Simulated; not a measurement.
Task: Al2HgSe4 in space group I-4 (No. 82; Al on 2d, Al on 2b, Hg on 2a, Se on 8g) is relaxed with DFT-r²SCAN with PAW potentials. What lattice parameters of the conventional cell result?

Result: a = 5.809 Å, c = 10.823 Å.

Task: Give the free coordinates with the occupied sites.

Result: In one choice of origin and axes:

```csv
atom,site,symmetry,x,y,z
Al,2d,-4..,0.5000,0.0000,0.2500
Al,2b,-4..,0.0000,0.0000,0.5000
Hg,2a,-4..,0.0000,0.0000,0.0000
Se,8g,1,0.2693,0.2722,0.1377
```

Task: Is it a metal or does it have a gap at this level?

Result: A gap of 1.94 eV, direct.

The first step of the workflow began from a Materials Project structure, measured or hypothetical; the Crystallography Open Database files this formula in space group No. 82, but the cells were not matched. Whether it is the stable phase at ambient conditions was not checked. Symmetry was held in the r²SCAN relaxation; its stability against distortions is not shown here. Spin–orbit coupling is left out wherever it is not named.

Potentials: the later of the program's two PAW sets.
